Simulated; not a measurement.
One crystal and one scan (scan of one atom of the cell) at two levels, PBE (plane waves to 420 eV, PAW, scalar-relativistic) and r2SCAN (plane waves to 500 eV, PAW, scalar-relativistic), each from its own relaxed cell and on its own mesh. The cell shown is that of PBE.

Starting cell, hypothetical YbSi2 (fluorite):

```xyz
3
Lattice="0.0000 3.2285 3.2285 3.2285 0.0000 3.2285 3.2285 3.2285 0.0000" Properties=species:S:1:pos:R:3 pbc="T T T"
Yb     0.0000     0.0000     0.0000
Si     1.6142     1.6142     1.6142
Si     4.8427     4.8427     4.8427
```

In this cell atom 1 (Yb, nearest neighbour Si at 2.796 Å; its periodic images, 4.6 Å or more away, move with it) is moved by s towards the nearest neighbour, unit vector (-0.577, -0.577, -0.577); all other atoms and the cell stay fixed.

The energy includes the smearing's −TS. YbSi2 is run without spin polarisation. YbSi2 was placed on the fluorite prototype; in this space group it isn't among the measured cells at hand, so it is a hypothetical phase, unless it forms under other conditions. YbSi2 was relaxed with its symmetry unable to fall. The filling of the f shell was not checked against other fillings, so treat energies with care. (r2SCAN) Left out: 2 of 11 points, with atoms too close for the PAW data. With partly filled bands, energies and forces of such displacements shift with the k mesh and the smearing. Percentages come from the unrounded values.

Results of PBE:

| Item | Value |
|---|---|
| Lattice constant a (Å) | 6.457 |
| Force constant k = d²E/ds² at s = 0 (finite differences) (eV/Å²) | 8.78 |
| Shape of the curve | a single well with its minimum at or next to zero displacement |

What does r2SCAN give for the same quantities?


```
quantity                                                          r2SCAN     PBE − r2SCAN
----------------------------------------------------------------  ------  ---------------
Lattice constant a (Å)                                             6.431  +0.026 (+0.4 %)
Force constant k = d²E/ds² at s = 0 (finite differences) (eV/Å²)    9.27   -0.49 (-5.2 %)
```

PBE gives the higher value for: lattice constant a. PBE gives the lower value for: force constant k = d²E/ds² at s = 0. Both give the same shape of the curve: a single well with its minimum at or next to zero displacement. Neither level is exact: the differences show how much the result hangs on the functional.

(For displaced atoms, the force is minus the slope of the energy, and its curvature is a force constant, which sets phonon frequencies.)
